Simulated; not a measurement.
**¹¹⁹Sn Mössbauer parameters in SnSe**

Cell: a computed structure from the Materials Project (it need not be an observed phase), its atoms then relaxed with r2SCAN in this cell.

Space group Pnma (No. 62); a = 11.6645, b = 4.1263, c = 4.7009 Å.

| site | Wyckoff | site symmetry | x | y | z |
| --- | --- | --- | --- | --- | --- |
| Sn | 4c | .m. | 0.6197 | 0.7500 | 0.3740 |
| Se | 4c | .m. | 0.1479 | 0.2500 | 0.5122 |

One atom of each set is listed.

Level of theory: DFT, r2SCAN, plane waves and PAW, scalar-relativistic, 500 eV cutoff, Γ-centred 3×8×7 k-points, Fermi–Dirac smearing 0.01 eV.

Isomer shifts (against SnO₂) follow from the electron density at the nucleus, δ = α(ρ − ρ₀), with α = 0.093 mm s⁻¹ a₀³ and ρ₀ = 183072.84 a₀⁻³ from a line fitted to 8 measured compounds at this level of theory (rms miss 0.14 mm/s). ΔE_Q = ½eQV_zz(1 + η²/3)^½ with Q = -0.132 b for the 23.9 keV state.

**Question.** Where do the absorption lines lie?

**Answer.** Sn (4 atoms a cell): δ = 3.30, |ΔE_Q| = 1.00 mm/s, a doublet at 2.80 and 3.80 mm/s.

Without spin–orbit coupling (the program notes it for Sn) the gradients can shift by some per cent, and by up to a factor of two, as the program warns. With these PAW files V_zz is typically within 2 to 3 % of all-electron values, but misses above 10 % occur on Sn. Shifts outside the range of the fitted compounds (-0.5 to 3.2 mm/s for Sn) are extrapolations.

The relaxation (3 steps) took 12 min of wall time (12 min of CPU time) and 1.5 GiB at its peak, on 1 thread of Arm Neoverse N1 (aarch64; 36 cores open to the job, memory cap 3.0 GiB, no GPU), a shared host with a load of 0.9 a core.
